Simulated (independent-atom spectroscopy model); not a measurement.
# X-ray reflectivity of TiSi₂ / Ti / Si₃N₄ / MoSe₂ / GaAs

Simulated: specular X-ray reflectivity by Parratt recursion with Névot-Croce roughness and Henke factors; no beam divergence or background; θ is the grazing angle of incidence, not 2θ. Photon energy 17479.3 eV; layers from the top.

```
layer  density (g/cm³)  thickness (nm)  roughness of its top (nm)
TiSi₂             3.94            3.51                       0.49
   Ti             4.21            8.73                       0.78
Si₃N₄             3.08            30.9                          1
MoSe₂                6            46.2                       0.99
 GaAs             5.32       substrate                       0.29
```

| θ (°) | log₁₀ R |
| --- | --- |
| 0.06 | -0.01 |
| 0.07 | -0.01 |
| 0.08 | -0.01 |
| 0.09 | -0.01 |
| 0.1 | -0.02 |
| 0.11 | -0.02 |
| 0.12 | -0.05 |
| 0.13 | -0.05 |
| 0.14 | -0.22 |
| 0.15 | -0.23 |
| 0.16 | -0.52 |
| 0.17 | -2.12 |
| 0.18 | -1.28 |
| 0.19 | -1.16 |
| 0.2 | -1.91 |
| 0.21 | -2.71 |
| 0.22 | -1.70 |
| 0.23 | -1.91 |
| 0.24 | -2.53 |
| 0.25 | -2.40 |
| 0.26 | -1.97 |
| 0.27 | -2.04 |
| 0.28 | -2.45 |
| 0.29 | -2.82 |
| 0.3 | -2.41 |
| 0.31 | -2.37 |
| 0.32 | -2.63 |
| 0.33 | -3.50 |
| 0.34 | -3.04 |
| 0.35 | -2.83 |
| 0.36 | -2.92 |
| 0.37 | -3.73 |
| 0.38 | -3.36 |
| 0.39 | -3.08 |
| 0.4 | -2.96 |
| 0.41 | -3.42 |
| 0.42 | -3.48 |
| 0.43 | -3.37 |
| 0.44 | -3.12 |
| 0.45 | -3.34 |
| 0.46 | -3.67 |
| 0.47 | -3.78 |
| 0.48 | -3.54 |
| 0.49 | -3.50 |
| 0.5 | -3.90 |
| 0.51 | -4.02 |
| 0.52 | -4.01 |
| 0.53 | -3.69 |
| 0.54 | -3.94 |
| 0.55 | -4.02 |

The reflectivity stays below one half from 0.16° on. Away from its ends the grid shows 9 minima deeper than 0.02 in log₁₀ R, and log₁₀ R is -4.0 at 0.55°. Above the critical angle this step would barely resolve the fastest fringes.
